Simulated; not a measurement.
Clean, relaxed (111) surface of CoSi₂, space group Fm-3m (No. 225) (top face towards +c; atoms held fixed, by place in the list: 1, 2, 3, 4):

```xyz
9
Lattice="3.7565 0.0000 0.0000 -1.8783 3.2532 0.0000 0.0000 0.0000 24.6679" Properties=species:S:1:pos:R:3 pbc="T T T"
Si    0.0000    0.0000    8.5000
Co    1.8783    1.0844    9.2668
Si    0.0000    2.1688   10.0336
Si    1.8783    1.0844   11.5672
Co    0.0000    2.1688   12.3640
Si    0.0000    0.0000   13.1794
Si    0.0000    2.1688   14.6686
Co    0.0000    0.0000   15.4712
Si    1.8783    1.0844   16.1474
```

All numbers below come from DFT PBEsol, scalar-relativistic, plane waves, PAW. Settings: cutoff 420 eV, Γ-centred mesh 9×9×1 on the computed 9-atom cell, Gaussian smearing of 0.10 eV; no spin polarisation. A dipole correction removes the field between periodic images along c.

Ge (atom) is adsorbed on the top face, one adsorbate per 12.2 Å², and relaxed from 3 starting sites (fractions of a and b). E_ads counts from the clean slab and the free adsorbate (spin-polarised where it has unpaired electrons); negative means bound. Heights count from the highest slab atom after relaxation. Δφ is the top face's. Δp counts per cell along +c. Bonded neighbours lie within 1.25 times the sum of covalent radii (1.35 for H) and, on that scale, within 12 % of the closest. With the adsorbate the cell is lengthened along c to keep the vacuum.

```json
{"start": "top (Si) at (0.67, 0.33)", "ends at": "(0.67, 0.33), 1 bonded neighbour (Si)", "E_ads (eV)": "-3.52", "height (Å)": "2.38", "shortest contact": "Ge–Si 2.38 Å", "Δφ (eV)": "-0.36", "Δp (e·Å)": "+0.022"}
{"start": "bridge (Co-Si) at (0.83, 0.67)", "ends at": "(0.00, 0.00), 1 bonded neighbour (Co)", "E_ads (eV)": "-4.50", "height (Å)": "1.64", "shortest contact": "Ge–Co 2.43 Å", "Δφ (eV)": "-0.01", "Δp (e·Å)": "-0.001"}
{"start": "top (Co) at (0.00, 0.00)", "ends at": "(0.00, 0.00), 1 bonded neighbour (Co)", "E_ads (eV)": "-4.50", "height (Å)": "1.64", "shortest contact": "Ge–Co 2.43 Å", "Δφ (eV)": "0.00", "Δp (e·Å)": "-0.001"}
```


Each end is the local minimum or symmetric point that its start leads to. The slab is only 7.7 Å thick, so the energies aren't converged with thickness.

Spin polarisation was left out, and a magnetic state may lie lower.

Wall-clock times, where recorded: PBEsol relaxation (4 runs, 9 to 10 atoms), 11 to 74 s each on 2 threads of AMD EPYC 9R45 (Zen 5); PBEsol cell relaxation (3 atoms), 44 s on one thread of AMD EPYC 7R43 (Zen 3); PBEsol single point, 4.1 min on one thread (processor not recorded). This isn't a like-for-like benchmark. Some hosts were shared, and the program was a development build.
